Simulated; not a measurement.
# Polymorphs of LaHfO

The calculation used DFT PBE, scalar-relativistic, plane waves, PAW. Settings: cutoff 420 eV, Γ-centred meshes spaced at most about 0.3 Å⁻¹, and about 0.25 Å⁻¹ or finer for metals (2π included), Gaussian smearing. No spin polarisation.

The zero of energy is the elements' standard structures at the same level (O₂ as a molecule); no fitted shifts are applied.

These are static total energies at zero pressure. The comparison covers the computed candidates alone. The k mesh leaves some 4 meV/atom of noise in the energy of each metallic cell. Spin–orbit coupling, which can matter for Hf, is left out. In P4/mmm, P-6m2 at 21.8 Å³/atom, P-6m2 at 23.3 Å³/atom, P-6m2 at 27.4 Å³/atom an odd number of electrons in the primitive cell allows no gap without spin; a larger cell or a magnetic state could open one. A magnetic state wasn't ruled out in cells without spin, among them P4/mmm, P-6m2 at 21.8 Å³/atom, P-6m2 at 23.3 Å³/atom, P-6m2 at 27.4 Å³/atom.

Invented guesses were relaxed alike, and ends that match in structure were merged. ΔE counts from the first row. Coordination counts O atoms around Hf and La (those within 1.25 times the shortest such distance or 1.15 times the sum of covalent radii, 1.27 where that leaves under three; a plus sign parts nearer from farther groups; the shortest distance is added where it exceeds 1.18 times the sum of covalent radii). The ends were matched against large subsets of the Crystallography Open Database and the Materials Project, so a missing match doesn't prove that a structure is unreported.

```csv
#,reached from,type and space group,atoms,Å³/atom,coordination,ΔE (meV/atom),gap on mesh (eV),in databases
1,"a relaxed cell, shaken at random and relaxed again",Cmmm (No. 65),6,19.8,"La 4, Hf 2",0,0.00,no match
2,LuCoC type (P4/mmm),P4/mmm (No. 123),3,19.8,"La 4, Hf 2",9,0.00,no match
3,random cell,P-6m2 (No. 187),3,21.8,"La 2, Hf 3",177,0.00,no match
4,a cell proposed by chemical analogy,P-3m1 (No. 164),6,19.9,"La 3, Hf 3",183,0.00,no match
5,CuAgSe type (Pmmn),Pmmn (No. 59),6,22.0,"La 4, Hf 1",212,0.00,no match
6,GdClO type (P4/nmm),P4/nmm (No. 129),6,24.1,"La 4, Hf 4+4 from 4.5 Å",241,0.00,no match
7,SrSiNi type (P-6m2),P-6m2 (No. 187),3,23.3,"La 6 from 3.8 Å, Hf 3",482,0.00,no match
8,HoCuSi type (P6_3/mmc),P6_3/mmc (No. 194),6,23.6,"La 6 from 3.8 Å, Hf 3",507,0.00,no match
9,GdNiAs type (P-6m2),P-6m2 (No. 187),3,27.4,"La 3, Hf 6 from 3.9 Å",989,0.00,no match
10,SrBiAu type (P6_3/mmc),P6_3/mmc (No. 194),6,20.5,"La 6, Hf 6 from 3.2 Å",2589,0.00,no match
```

The lowest: Space group Cmmm (No. 65), orthorhombic, a = 7.542 Å, b = 8.555 Å, c = 3.688 Å. La is surrounded by 4 O at 2.64 Å, 8 Hf at 3.35–3.46 Å and 5 La at 3.69–3.99 Å; Hf is surrounded by 2 O at 2.15 Å, 1 Hf at 3.26 Å, 8 La at 3.35–3.46 Å and 2 Hf at 3.69 Å; O is surrounded by 2 Hf at 2.15 Å and 4 La at 2.64 Å. Its energy over the elements is −1.78 eV/atom. A negative formation energy is needed for stability but isn't enough: competing phases decide. An observed structure of this formula, if there is one, may be missing.

```cif
data_structure
_symmetry_space_group_name_H-M 'P 1'
_symmetry_Int_Tables_number 1
_cell_length_a 5.7024
_cell_length_b 5.7024
_cell_length_c 3.6884
_cell_angle_alpha 90.000
_cell_angle_beta 90.000
_cell_angle_gamma 97.205
_cell_volume 118.99
loop_
_atom_site_label
_atom_site_type_symbol
_atom_site_fract_x
_atom_site_fract_y
_atom_site_fract_z
_atom_site_occupancy
La1 La 0.26668 0.73332 0.00000 1
La2 La 0.73332 0.26668 0.00000 1
Hf1 Hf 0.78417 0.78417 0.50000 1
Hf2 Hf 0.21583 0.21583 0.50000 1
O1 O 0.00000 0.50000 0.50000 1
O2 O 0.50000 0.00000 0.50000 1
```

The second: Space group P4/mmm (No. 123), tetragonal, a = 3.719 Å, c = 4.299 Å. La has 4 O at 2.63 Å, 8 Hf at 3.40 Å, 4 La at 3.72 Å and 2 La at 4.30 Å; Hf is surrounded by 2 O at 2.15 Å, 8 La at 3.40 Å and 4 Hf at 3.72 Å; O is surrounded by 2 Hf at 2.15 Å and 4 La at 2.63 Å. Counting O atoms around Hf and La, the first and the second both have La 4, Hf 2. The first is the arrangement of the second in a distorted form. Cells relaxed within their symmetry can be saddle points.

```
CELL_PARAMETERS angstrom
3.71945 0.00000 0.00000
0.00000 3.71945 0.00000
0.00000 0.00000 4.29875
ATOMIC_POSITIONS crystal
La 0.00000 0.00000 0.00000
Hf 0.50000 0.50000 0.50000
O 0.50000 0.50000 0.00000
```

Some structure types and database cells were kept out of the candidates from the start, so a known form may be missing.
